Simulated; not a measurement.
A starting guess for Y₃Si₅:

```
CELL_PARAMETERS angstrom
      6.86346     0.00000     0.00000
     -3.43173     5.94393     0.00000
      0.00000     0.00000     4.21060
ATOMIC_POSITIONS crystal
  Y  0.00000 0.66407 0.00000
  Y  0.66407 0.00000 0.00000
  Y  0.33593 0.33593 0.00000
  Si 0.66667 0.33333 0.50000
  Si 0.33333 0.66667 0.50000
  Si 0.00000 0.31773 0.50000
  Si 0.31773 0.00000 0.50000
  Si 0.68227 0.68227 0.50000
```

Q: What pressure and largest force component does plane-wave PAW PBE find here?

A: -3.7 GPa and 0.67 eV/Å.

Q: Cell and atoms are relaxed under the start's symmetry. What changes?

A: The volume shrinks by 8.3 % and the energy changes by -56 meV/atom; space group P-62m. Structure at the end of this first relaxation, on a coarse k-mesh:
```
CELL_PARAMETERS angstrom
      6.58189     0.00000     0.00000
     -3.29095     5.70008     0.00000
      0.00000     0.00000     4.19790
ATOMIC_POSITIONS crystal
  Y  0.00000 0.64733 0.00000
  Y  0.64733 0.00000 0.00000
  Y  0.35267 0.35267 0.00000
  Si 0.66667 0.33333 0.50000
  Si 0.33333 0.66667 0.50000
  Si 0.00000 0.26806 0.50000
  Si 0.26806 0.00000 0.50000
  Si 0.73194 0.73194 0.50000
```

The start of the workflow was typed in or built on a structure type; neither database checked (COD, Materials Project) lists it. Whether it is the stable phase at ambient conditions was not checked. The cell was relaxed with PBE under the symmetry of its start; whether a distortion lowers the energy is not shown. The run is not spin-polarised.

Potentials: the earlier of the program's two PAW sets.
